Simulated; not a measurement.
With PBE (plane waves, PAW), ScC in the rock salt structure (Fm-3m) relaxes to a = 4.680 Å. C has 6 nearest neighbours from 2.34 Å (octahedral). Its formation energy from the elements is -0.15 eV/atom, with no fitted shifts.

Electronic character: metallic (no gap).

An equation-of-state fit gives a bulk modulus of 153 GPa.

The first step of the workflow began from a Materials Project structure, measured or hypothetical; the Crystallography Open Database copy checked does not list it. Whether it is the stable phase at ambient conditions was not checked. Symmetry was held in the PBE relaxation; whether a distortion lowers the energy is not shown. No spin polarisation was allowed. The references are the lowest solids computed at this level, not always the standard phases.

Potentials: the later of the program's two PAW sets.
